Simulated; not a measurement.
**PaGa3 in the AuCu3-type structure**

Method: PBEsol, scalar-relativistic; collinear spin; PAW, 420 eV, 8×8×8 k-mesh, Gaussian smearing of 0.05 eV; PAW files: the program's generated set soft_2.

```xyz
4
Lattice="4.2401 0.0000 0.0000 0.0000 4.2401 0.0000 0.0000 0.0000 4.2401" Properties=species:S:1:pos:R:3 pbc="T T T"
Pa    0.0000    0.0000    0.0000
Ga    0.0000    2.1201    2.1201
Ga    2.1201    2.1201    0.0000
Ga    2.1201    0.0000    2.1201
```

The cell came from substitution into a structure type; no database entry of this phase was matched, which doesn't show that none exists.

Magnetic state: non-magnetic, site spin moments none.

Problem. Which orbitals carry the states at the Fermi level, and how many states are there?

Solution. Within 0.1 eV of it: Pa 5f 64 %, Ga 4p 22 %, Pa 6d 10 % (shares among the projected shells; no valence p shell of Pa is among them). The density of states at the Fermi level is about 4.8 states/eV per cell, averaged over 0.3 eV.

Density of states (tetrahedra, averaged over 0.4 eV; states/eV per cell of 4 atoms; energy in eV from the Fermi level; projections on Löwdin-orthogonalised atomic orbitals, summed over sites):

| E | total | Ga 4p | Pa 5f up | Pa 5f down | Ga 4s | Pa 6d up |
| --- | --- | --- | --- | --- | --- | --- |
| -5.65 | 2.3 | 0.4 | 0.0 | 0.0 | 1.1 | 0.3 |
| -5.25 | 1.5 | 0.3 | 0.0 | 0.0 | 0.8 | 0.2 |
| -4.85 | 1.6 | 0.3 | 0.0 | 0.0 | 0.8 | 0.2 |
| -4.45 | 1.1 | 0.2 | 0.0 | 0.0 | 0.5 | 0.1 |
| -4.05 | 1.0 | 0.1 | 0.0 | 0.0 | 0.4 | 0.2 |
| -3.65 | 0.6 | 0.1 | 0.0 | 0.0 | 0.2 | 0.1 |
| -3.25 | 0.8 | 0.4 | 0.0 | 0.0 | 0.1 | 0.1 |
| -2.85 | 1.4 | 0.8 | 0.0 | 0.0 | 0.1 | 0.2 |
| -2.45 | 1.1 | 0.5 | 0.0 | 0.0 | 0.1 | 0.2 |
| -2.05 | 2.7 | 1.3 | 0.1 | 0.1 | 0.1 | 0.5 |
| -1.65 | 3.4 | 1.7 | 0.1 | 0.1 | 0.1 | 0.7 |
| -1.25 | 2.7 | 1.3 | 0.1 | 0.1 | 0.1 | 0.4 |
| -0.85 | 3.5 | 1.4 | 0.4 | 0.4 | 0.2 | 0.5 |
| -0.45 | 2.2 | 0.7 | 0.5 | 0.5 | 0.1 | 0.2 |
| -0.05 | 4.4 | 1.0 | 1.3 | 1.3 | 0.2 | 0.2 |
| 0.35 | 5.6 | 0.8 | 2.2 | 2.2 | 0.1 | 0.2 |
| 0.75 | 6.8 | 0.3 | 3.1 | 3.1 | 0.0 | 0.1 |
| 1.15 | 12.4 | 0.2 | 5.8 | 5.8 | 0.0 | 0.3 |
| 1.55 | 3.7 | 0.5 | 1.3 | 1.3 | 0.1 | 0.3 |
| 1.95 | 2.4 | 0.6 | 0.5 | 0.5 | 0.2 | 0.3 |
| 2.35 | 2.2 | 0.5 | 0.4 | 0.4 | 0.2 | 0.3 |
| 2.75 | 2.5 | 0.6 | 0.4 | 0.4 | 0.4 | 0.3 |
| 3.15 | 3.2 | 0.9 | 0.3 | 0.3 | 0.4 | 0.5 |
| 3.55 | 3.8 | 1.1 | 0.2 | 0.2 | 0.5 | 0.8 |
| 3.95 | 2.9 | 0.9 | 0.1 | 0.1 | 0.4 | 0.6 |
| 4.35 | 2.8 | 0.8 | 0.1 | 0.1 | 0.6 | 0.5 |
| 4.75 | 2.8 | 0.9 | 0.1 | 0.1 | 0.6 | 0.4 |
| 5.15 | 2.1 | 0.7 | 0.0 | 0.0 | 0.5 | 0.3 |

For elements this heavy, spin–orbit coupling would shift levels and gaps; it isn't included here. The starting moments died out; a magnetic state reached from other starts isn't excluded.

Time and hardware: the run behind this (4 atoms in its input, 2 SCF iterations) needed 17 s of wall time on 4 threads (processor not recorded). The program was a development build.
